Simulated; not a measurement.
GaN:
```
CELL_PARAMETERS angstrom
      0.00000     2.10995     2.10995
      2.10995     0.00000     2.10995
      2.10995     2.10995     0.00000
ATOMIC_POSITIONS crystal
  Ga 0.00000 0.00000 0.00000
  N  0.50000 0.50000 0.50000
```

x, y and z are the axes in which the lattice vectors are written.

**Question.** Give the high-frequency dielectric tensor and the Born effective charge tensors of the independent atoms from DFPT, PBEsol (plane waves, PAW).

**Answer.** 
ε∞:
```
8.21  0.00  0.00
0.00  8.21  0.00
0.00  0.00  8.21
```
Z* of atom 1 (Ga), rows: field, columns: displacement, in e:
```
3.57  0.00  0.00
0.00  3.57  0.00
0.00  0.00  3.57
```
Z* of atom 2 (N), rows: field, columns: displacement, in e:
```
-3.57   0.00   0.00
 0.00  -3.57   0.00
 0.00   0.00  -3.57
```

Space group Fm-3m (rock salt). This is a known high-pressure phase of the composition, computed here at zero pressure and temperature. The PBEsol relaxation kept the symmetry of its start; its stability against distortions is not shown here. Spin–orbit coupling is left out wherever it is not named.

Potentials: the earlier of the program's two PAW sets. The files were generated under PBE; for other functionals the program regenerates the frozen cores, and for LDA and PBEsol the local potential too.
